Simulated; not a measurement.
RuS$_{2}$ in space group Pa-3 (No. 205; Ru on 4a, S on 8c) at seven volumes, plane-wave PAW LDA, atoms relaxed at each in a fixed cubic cell. One row is withheld.

| V (Å³/atom) | P (GPa) |
|---|---|
| 12.962 | 24.61 |
| 13.390 | ? |
| 13.817 | 6.83 |
| 14.244 | 0.00 |
| 14.672 | -5.74 |
| 15.099 | -10.56 |
| 15.526 | -14.59 |

### Question
Fit the shown pressures and predict the withheld one.

### Answer
Third-order Birch–Murnaghan: P = (3/2)B₀(x^(7/2) − x^(5/2))[1 + (3/4)(B′ − 4)(x − 1)] with x = (V₀/V)^(2/3). Least squares on the six rows gives V₀ = 14.244 Å³/atom, B₀ = 208.1 GPa, B′ = 4.78. At V = 13.390, x = 1.0421 and P = 14.92 GPa. The run itself gave 14.95 GPa.

The cell was relaxed with LDA under the symmetry of its start. The run is not spin-polarised.

Potentials: the later of the program's two PAW sets.
